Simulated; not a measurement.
**PaS, relaxed from a antiNiAs start to space group Cmcm (read at 0.02 Å)**

The computed numbers are results of PBE+U (U_eff = 3 eV on Pa 5f), scalar-relativistic (collinear spin) in a plane-wave PAW code at 420 eV, 6×6×4 k-mesh, Gaussian smearing of 0.05 eV; PAW files: the program's generated set soft_2.

```
Pa S
1.0
     3.86711    0.00699    0.00000
    -1.92750    3.33853    0.00000
     0.00000    0.00000    7.11702
Pa S
2 2
Direct
  0.32930 0.66465 0.25000
  0.67070 0.33535 0.75000
  0.00000 0.00000 0.00000
  0.00000 0.00000 0.50000
```

This is a trial structure: such lanthanide and actinide compounds mostly take the rock-salt structure.

Starting moments: Pa 1.1 μB on each such atom, all parallel.

The open shells were started in several ways at this geometry.

Which starts reach the lowest state found, and how high do the others end?
- carried from the relaxation
- from atoms, symmetry kept, no search for lower states
- from atoms, default search

| start | above the lowest (meV/atom) | gap on the mesh (eV) | P (GPa) | largest spin moment (μB) | natural occupations | electrons by representation |
| --- | --- | --- | --- | --- | --- | --- |
| carried from the relaxation | 46.7 | metal | 0.2 | 0.98 | Pa1 up: 0.03 0.05 0.06 0.07 0.07 0.12 0.96; Pa1 down: 0.02 0.03 0.03 0.03 0.04 0.05 0.05; Pa2 up: 0.03 0.05 0.06 0.07 0.07 0.12 0.96; Pa2 down: 0.02 0.03 0.03 0.03 0.04 0.05 0.05 | 1.0 in A2 |
| from atoms, symmetry kept, no search for lower states | 48.9 | metal | -0.8 | 0.95 | Pa1 up: 0.04 0.05 0.06 0.07 0.08 0.10 0.94; Pa1 down: 0.02 0.03 0.04 0.04 0.04 0.06 0.06; Pa2 up: 0.04 0.05 0.06 0.07 0.08 0.10 0.94; Pa2 down: 0.02 0.03 0.04 0.04 0.04 0.06 0.06 | 1.0 in B1 |
| from atoms, default search | 0.0 | metal | -0.9 | 0.93 | Pa1 up: 0.04 0.06 0.06 0.07 0.08 0.08 0.95; Pa1 down: 0.02 0.03 0.04 0.04 0.05 0.06 0.06; Pa2 up: 0.04 0.06 0.06 0.07 0.08 0.08 0.95; Pa2 down: 0.02 0.03 0.04 0.04 0.05 0.06 0.06 | 1.0 in B1 |

1 of 3 starts end within 2 meV/atom of the lowest state.

Representations are the program's labels for the first open shell's part-filled spin channel, by the site's point group or the nearest higher one; shares under 0.25 are left out.

«from atoms, symmetry kept, no search for lower states» was flagged as a possible saddle point

Of the lowest state: With a Hubbard U or exact exchange the result depends on the state in which the open shell ends, and a lower one can't be excluded. For elements this heavy, spin–orbit coupling would shift levels and gaps; it isn't included here. The program flagged that the electronic state may be a saddle point and not a minimum. Site moments are of spin, integrated over atomic spheres. Outside insulating oxides and halides a U of this size tends to overlocalise the f electrons and swell the cell by several per cent or more; the magnetism that it makes in a metal isn't a prediction either. The k-mesh is coarse, so small energy differences aren't converged.

Time and hardware: 4 of the runs behind this (inputs of 4 atoms) took 15 s to 2.9 min of wall time each, on 2 threads of Arm Neoverse V1. Launch command: `dft run input.yaml --threads 2 --pin off --max-ram 3072MiB --backend cpu --events-out ev --progress --plain --runs-dir out`. The hosts were shared, so the times are rough. The program was a development build.
